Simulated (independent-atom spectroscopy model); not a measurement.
**Simulated characterisation of ThP**

Density 8.829 g/cm³ (from a cell in the Crystallography Open Database); formula mass 263 g/mol; mass fractions Th 88.2 %, P 11.8 %.

**Electron-excited X-ray lines.** Simulated for a thin foil from relativistic binary-encounter-Bethe cross sections with tabulated yields, Coster-Kronig feeding and branching; no absorption or detector response. Only a fixed set of main lines is modelled (Kα, Kβ; from Sc Lℓ, Lη, Lα, Lβ1-4,6,15, Lγ1-3; from Gd Mα and Mβ, which are rough), and Siegbahn partners within 80 eV are merged at their weighted mean. Lines under 0.5 % are left out.

Conditions: 120 keV beam, spectrum up to 10 keV.

```csv
energy (keV),assignment,relative intensity
2.010,"P Kα1,2",50.3
2.136,"P Kβ1,3",2.2
2.996,"Th Mα1,2",100.0
3.147,Th Mβ,58.3
```

**Photoelectron survey.** Peak areas are calculated for a homogeneous solid (computed cross sections, dipole angular factors, TPP-2M paths, tabulated binding energies of the elements, no chemical shifts). The TPP-2M gap parameter is set to 0, which shortens the paths if the solid is an insulator. The tabulated P 2p energy lies about 5 eV above that of elemental phosphorus, near the values of phosphates. Listed are full shells bound by more than 14 eV, with kinetic energy above 150 eV and area above 1 % of the strongest (a doublet is listed only if both partners pass the cuts on binding and kinetic energy, and then whole if its stronger partner passes 1 %); Auger lines and the 2s levels of N, O and F are left out, and shallow levels are bands in real solids.

Conditions: photon energy 1486.7 eV, 45° between source and analyser.

| binding energy (eV) | assignment | relative intensity |
| --- | --- | --- |
| 16.6 | Th 6p3/2 | 1.8 |
| 24.5 | Th 6p1/2 | 0.62 |
| 85.4 | Th 5d5/2 | 15.0 |
| 92.5 | Th 5d3/2 | 10.5 |
| 135.3 | P 2p3/2 | 3.8 |
| 136.2 | P 2p1/2 | 1.9 |
| 182.0 | Th 5p3/2 | 9.2 |
| 189.3 | P 2s | 4.8 |
| 229.0 | Th 5p1/2 | 2.8 |
| 290.0 | Th 5s | 2.8 |
| 333.1 | Th 4f7/2 | 100.0 |
| 342.4 | Th 4f5/2 | 78.1 |
| 675.2 | Th 4d5/2 | 54.1 |
| 712.1 | Th 4d3/2 | 36.0 |
| 966.4 | Th 4p3/2 | 18.6 |
| 1168.0 | Th 4p1/2 | 3.3 |
| 1330.0 | Th 4s | 2.2 |

**X-ray optical constants.** Computed refractive index n = 1 − δ + iβ (Henke tables, independent atoms, no near-edge structure). The attenuation length counts photoabsorption alone, and no critical angle is given where β exceeds 0.3 δ.

| hν (eV) | δ | β | attenuation length (μm) | critical angle (°) |
| --- | --- | --- | --- | --- |
| 225 | 1.076e-02 | 3.490e-03 | 0.126 | – |
| 524.9 | 1.787e-03 | 1.473e-03 | 0.128 | – |
| 540 | 1.735e-03 | 1.432e-03 | 0.128 | – |
| 1253.6 | 6.315e-04 | 2.888e-04 | 0.272 | – |
| 1486.7 | 4.777e-04 | 1.857e-04 | 0.357 | – |
| 2293.2 | 2.118e-04 | 5.710e-05 | 0.753 | 1.18 |
| 9251.7 | 1.660e-05 | 1.780e-06 | 5.99 | 0.330 |
| 22400 | 2.830e-06 | 2.678e-07 | 16.4 | 0.136 |

The total electron density is 2.12 per Å³.
